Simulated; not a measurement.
The geometry is COD entry 1539397, unchecked; take it as a test cell. The listed cell was then made from it by scaling, straining or moving an atom.

YIn: DFT, PBEsol, all-electron LAPW, scalar-relativistic. What sets it apart from a plain run of this crystal: equal xx and yy strain of +2 %.

Command: `dft run input.yaml --threads 1 --pin off --max-ram 3072MiB --backend cpu --events-out ev --progress --plain --runs-dir out` The run took 45 s on 1 thread of Arm Neoverse V1, on a shared host, peak memory 0.53 GiB.

```yaml
crystal:
  lattice:
    - [3.8862, 0.0, 0.0]
    - [0.0, 3.8862, 0.0]
    - [0.0, 0.0, 3.81]
  atoms:
    - { symbol: "Y", position: [0.5, 0.5, 0.5] }
    - { symbol: In, position: [0.0, 0.0, 0.0] }
kpoints:
  mp_grid: { grid: [10, 10, 10] }
  band_path:
    path:
      - [0.0, 0.0, 0.0]
      - [0.0, 0.5, 0.0]
      - [0.5, 0.5, 0.0]
      - [0.0, 0.0, 0.0]
      - [0.0, 0.0, 0.5]
      - [0.0, 0.5, 0.5]
      - [0.5, 0.5, 0.5]
      - [0.0, 0.0, 0.5]
      - [0.0, 0.5, 0.0]
    npoints: 5
scf:
  occupations: { method: fermi_dirac, width: 0.03 }
hamiltonian:
  xc: pbesol
  pseudopotentials: { kind: all_electron, lapw: { basis_error: 0.0005 } }
output:
  forces: true
  stress: true
  eigenvalues: true
```

Output (standing set-up lines are left out):

```
LAPW: plane waves up to 6.677 Å⁻¹, error target 5.0e-4 eV per atom; small_component_spin mean_spin; Y in spheres of 1.632 Å, 27 of its electrons in bands, Dirac shells []; In in spheres of 1.712 Å, 21 of its electrons in bands, Dirac shells []
Crystal: 2 atoms, lattice volume = 57.541 Å³
Basis set: ecut = 169.83640030667482 eV, 273 PW (Γ), exchange–correlation at level 2
Symmetry: 16 space group operations
Space group: P4/mmm (ITA 123), of the structure as read, at distance tolerance 3.9e-5 Å
k-points: 126 of 1000
iter 1 solved again at ethr=1.86e-4 eV; its pass at ethr=1.00e-1 eV (dr2=8.94e-2 eV) is discarded
SCF iter   1: F=—  HF=-252040.386607 eV  |F-HF|=—  |Δ(HF+E_count)|=         —  Δρ=9.47e-3  dr2=8.98e-2  ethr=1.86e-4  ⟨swp⟩=2.9  Hψ=22698  notcnv=0
preconditioner: auto → Kerker (q_TF=auto, 2.647 Å⁻¹)  [metal: Δε(μ)=0.007 eV  Ē_g=15.698 eV  σ=0.030 eV  W_gap=0.05  n_scr=18 (ndim 8)  ℏωp=23.0 eV  f_vac=0.000  D(μ)=1.14/eV (n_scr^D=6)]
SCF iter   2: F=—  HF=-252040.300832 eV  |F-HF|=—  |Δ(HF+E_count)|=   8.58e-2  Δρ=7.45e-3  dr2=7.90e-2  ethr=1.86e-4  ⟨swp⟩=2.0  Hψ=11825  notcnv=0
SCF iter   3: F=—  HF=-252040.284748 eV  |F-HF|=—  |Δ(HF+E_count)|=   1.61e-2  Δρ=5.01e-3  dr2=3.72e-2  ethr=1.64e-4  ⟨swp⟩=2.0  Hψ=11066  notcnv=0
SCF iter   4: F=—  HF=-252040.281443 eV  |F-HF|=—  |Δ(HF+E_count)|=   3.30e-3  Δρ=2.73e-3  dr2=1.28e-2  ethr=7.76e-5  ⟨swp⟩=2.0  Hψ=11248  notcnv=0
iter 5 solved again at ethr=3.09e-7 eV; its pass at ethr=2.67e-5 eV (dr2=1.49e-4 eV) is discarded
SCF iter   5: F=—  HF=-252040.279776 eV  |F-HF|=—  |Δ(HF+E_count)|=         —  Δρ=5.62e-4  dr2=1.49e-4  ethr=3.09e-7  ⟨swp⟩=2.0  Hψ=18914  notcnv=0
the basis was enlarged: its passes take 93.8 KiB over the memory plan, 1 of 1 planned eigensolver slots
SCF iter   6: F=—  HF=-252040.279331 eV  |F-HF|=—  |Δ(HF+E_count)|=   4.45e-4  Δρ=2.86e-4  dr2=6.20e-5  ethr=3.09e-7  ⟨swp⟩=2.3  Hψ=11293  notcnv=0
SCF iter   7: F=—  HF=-252040.279316 eV  |F-HF|=—  |Δ(HF+E_count)|=   1.53e-5  Δρ=1.55e-4  dr2=2.12e-5  ethr=1.29e-7  ⟨swp⟩=2.0  Hψ=11252  notcnv=0
SCF iter   8: F=—  HF=-252040.279317 eV  |F-HF|=—  |Δ(HF+E_count)|=   4.15e-7  Δρ=2.86e-5  dr2=8.31e-7  ethr=4.42e-8  ⟨swp⟩=2.0  Hψ=11252  notcnv=0
SCF iter   9: F=—  HF=-252040.279316 eV  |F-HF|=—  |Δ(HF+E_count)|=   3.45e-7  Δρ=1.35e-5  dr2=1.50e-7  ethr=1.73e-9  ⟨swp⟩=2.0  Hψ=11252  notcnv=0
SCF iter  10: F=-252040.279316 eV  HF=-252040.279316 eV  |F-HF|=8.35e-9  |Δ(HF+E_count)|=   1.40e-8  Δρ=4.87e-6  dr2=2.30e-8  ethr=3.13e-10  ⟨swp⟩=2.0  Hψ=11252  notcnv=0
SCF 1 converged in 10 iterations: F = -252040.279316 eV  dr2 = 2.30e-8
NSCF: frozen V_eff on 41 k-points
SCF converged after 10 iterations
Free energy (F): -252040.279316 eV
Harris-Foulkes:  -252040.279316 eV  (|F-HF|=8.35e-9)
Internal energy: -252040.276011 eV  (E = F + TS)
E sigma→0 (E₀):  -252040.277663 eV
Entropy (-TS):   -0.003305 eV (-1.653 meV/atom)
Fermi energy:    12.422402 eV
--- Per-component energies (eV) ---
  E_band       = -3613.117485
  E_kinetic    = 262828.574742
  E_xc         = -7209.562276
  E_electrostatic = -507659.288477  (all electrons and nuclei)
  E_smearing   = -0.003305  (= −TS)
  E_closure    = 0.000000  (closes the sum)
  E_atoms      = -252031.375964  (free atoms, spherical and without spin; not in F)
  Σ components = -252040.279316   (vs F -252040.279316, Δ=0.00e0)
  Basis errors (estimates in eV, not in F): energy 1.1e-4 per atom: plane waves 9.3e-5 (4.8e-5 summed), levels above the bands 5.0e-49, relativity 1.2e-8, radial functions 2.0e-5, core shells 2.3e-8; eigenvalues (radial functions only) 7.0e-7; not estimated: angular momenta, meshes, grids; target (lapw.basis_error) 5.0e-4; muffin-tin radii Y 1.632 Å, In 1.712 Å
--- Forces (eV/Å), atoms counted from 1 ---
  atom   1  Y     -0.00000000     0.00000000     0.00000000
  atom   2  In    -0.00000000     0.00000000     0.00000000
  max |Σ_I F_I| component: 1.28e-30 eV/Å
--- Stress (GPa, compression-positive) ---
       -6.229441       0.000000       0.000000
        0.000000      -6.229441       0.000000
        0.000000       0.000000      -5.865414
  P = ⅓ Tr σ = -6.1081 GPa (-61.081 kbar)
--- Band table (eV; the first three rows and the last of 126) ---
  k-point 0: bands = ["-269.0240", "-269.0240", "-269.0239", "-133.8955", "-133.8955", "-133.8954", "-133.8933", "-133.8928", "-102.6950", "-61.2101", "-61.2093", "-61.2093", "-30.7339", "-10.6748", "-10.6748", "-10.6517", "-1.9190", "-1.9104", "-1.8532", "-1.8485", "-1.8485", "4.6655", "12.1198", "12.1296", "14.9854", "14.9854", "15.3417", "15.4797", "15.5866"]
  k-point 1: bands = ["-269.0240", "-269.0240", "-269.0239", "-133.8955", "-133.8955", "-133.8954", "-133.8933", "-133.8928", "-102.6950", "-61.2101", "-61.2093", "-61.2093", "-30.7330", "-10.6734", "-10.6734", "-10.6693", "-1.9093", "-1.9080", "-1.8526", "-1.8508", "-1.8508", "4.7856", "12.0072", "12.1586", "14.4641", "14.4641", "14.8808", "15.4867", "16.1918"]
  k-point 2: bands = ["-269.0240", "-269.0240", "-269.0239", "-133.8955", "-133.8955", "-133.8954", "-133.8933", "-133.8928", "-102.6950", "-61.2102", "-61.2093", "-61.2093", "-30.7304", "-10.7151", "-10.6700", "-10.6700", "-1.9065", "-1.8793", "-1.8568", "-1.8568", "-1.8509", "5.1378", "11.3752", "12.2654", "13.8377", "13.8377", "14.6429", "15.5051", "17.0895"]
  k-point 125: bands = ["-269.0240", "-269.0240", "-269.0239", "-133.8955", "-133.8955", "-133.8954", "-133.8933", "-133.8928", "-102.6950", "-61.2105", "-61.2095", "-61.2095", "-30.7085", "-10.7952", "-10.7852", "-10.7852", "-1.8972", "-1.8972", "-1.8936", "-1.7545", "-1.7476", "9.6397", "10.1157", "10.1225", "10.1225", "15.7207", "15.7207", "15.7533", "16.6813"]
```
